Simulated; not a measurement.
ZrGeS in space group P4/nmm (No. 129; Zr on 2c, Ge on 2a, S on 2c) is relaxed with PBE (plane waves, PAW). What lattice parameters of the conventional cell result?

a = 3.651 Å, c = 8.079 Å.

Give the free coordinates with the occupied sites.

In one choice of origin and axes:

```
atom  site  symmetry       x       y       z
----  ----  --------  ------  ------  ------
Zr      2c       4mm  0.5000  0.0000  0.2761
Ge      2a      -4m2  0.0000  0.0000  0.0000
S       2c       4mm  0.0000  0.5000  0.3789
```

Is it a metal or does it have a gap at this level?

No gap at this level.

The workflow started from a Materials Project entry (that database holds measured and hypothetical structures alike); the Crystallography Open Database files this formula in space group No. 129, but the cells were not matched. Its standing as an ambient phase is unchecked. The PBE relaxation kept the symmetry of its start; whether a distortion lowers the energy is not shown. The run is not spin-polarised. Spin–orbit coupling is left out wherever it is not named.

Potentials: the earlier of the program's two PAW sets.
